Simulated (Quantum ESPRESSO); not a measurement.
Band energies of Li4NH

```
CELL_PARAMETERS angstrom
     -2.40611     2.40611     4.91995
      2.40611    -2.40611     4.91995
      2.40611     2.40611    -4.91995
ATOMIC_POSITIONS crystal
  H  0.00000 0.00000 0.00000
  H  0.75000 0.25000 0.50000
  Li 0.19986 0.09740 0.48150
  Li 0.84740 0.86590 0.39754
  Li 0.61590 0.71836 0.51850
  Li 0.46836 0.44986 0.60246
  Li 0.55014 0.15260 0.01850
  Li 0.90260 0.38410 0.10246
  Li 0.13410 0.53164 0.98150
  Li 0.28164 0.80014 0.89754
  N  0.50000 0.50000 0.00000
  N  0.25000 0.75000 0.50000
```

PBEsol (pw.x of Quantum ESPRESSO, ONCV potentials, scalar-relativistic); path ΓXYSΓZS1NPY1Z,XP; energies in eV from the valence-band maximum.

```csv
k (1/Å),point,band 14,band 15,band 16,band 17,band 18,band 19,band 20,band 21
0.00,Γ,-0.93,-0.93,-0.84,-0.37,-0.37,1.91,4.28,4.51
0.37,,-1.47,-1.06,-0.61,-0.28,-0.19,2.69,3.13,3.78
0.92,X,-1.89,-1.06,-1.06,-0.17,-0.17,3.53,3.53,4.67
0.92,Y,-1.61,-1.02,-0.88,-0.23,-0.17,2.99,3.72,4.56
1.42,S,-1.06,-0.65,-0.58,-0.47,-0.14,2.60,2.65,4.52
1.82,,-1.40,-0.80,-0.49,-0.47,-0.28,2.55,2.66,4.35
2.23,Γ,-0.93,-0.93,-0.84,-0.37,-0.37,1.91,4.28,4.51
2.44,,-0.93,-0.93,-0.73,-0.37,-0.37,2.30,4.10,4.52
2.87,Z,-0.91,-0.64,-0.64,-0.35,-0.35,4.05,4.05,4.55
3.03,,-0.84,-0.70,-0.60,-0.41,-0.30,3.71,3.84,4.36
3.36,S1,-1.06,-0.65,-0.58,-0.47,-0.14,2.60,2.65,4.52
3.72,N,-0.83,-0.75,-0.58,-0.57,-0.26,2.35,2.90,4.06
3.88,,-1.10,-0.84,-0.66,-0.40,-0.19,2.47,3.11,4.00
4.37,P,-1.63,-1.42,-1.42,-0.05,-0.05,3.53,3.53,4.81
4.76,Y1,-1.61,-1.02,-0.88,-0.23,-0.17,2.99,3.72,4.56
5.11,,-1.07,-0.65,-0.63,-0.48,-0.20,3.00,3.62,4.27
5.46,Z,-0.91,-0.64,-0.64,-0.35,-0.35,4.05,4.05,4.55
5.46,X,-1.89,-1.06,-1.06,-0.17,-0.17,3.53,3.53,4.67
5.78,P,-1.63,-1.42,-1.42,-0.05,-0.05,3.53,3.53,4.81
```

The PBEsol gap is indirect, 1.91 eV, from 75 % of the way from N to P to Γ; the smallest direct gap is 2.29 eV.

Geometry of the Materials Project entry, not relaxed at this level.
